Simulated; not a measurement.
Question: AlV2C in space group P6_3/mmc (No. 194; Al on 2c, V on 4f, C on 2a) is relaxed with the unnamed program at the PBEsol level (PAW). What lattice parameters of the conventional cell result?

Answer: a = 2.879 Å, c = 13.021 Å.

Question: Give the free coordinates with the occupied sites.

Answer: In one choice of origin and axes:

```json
[
 {"atom": "Al", "site": "2c", "symmetry": "-6m2", "x": "0.3333", "y": "0.6667", "z": "0.2500"},
 {"atom": "V", "site": "4f", "symmetry": "3m.", "x": "0.6667", "y": "0.3333", "z": "0.0851"},
 {"atom": "C", "site": "2a", "symmetry": "-3m.", "x": "0.0000", "y": "0.0000", "z": "0.0000"}
]
```

Question: Is it a metal or does it have a gap at this level?

Answer: No gap at this level.

Symmetry was held in the PBEsol relaxation; of distortions, only those at the zone centre were tested. No spin polarisation was allowed.

Potentials: the later of the program's two PAW sets.
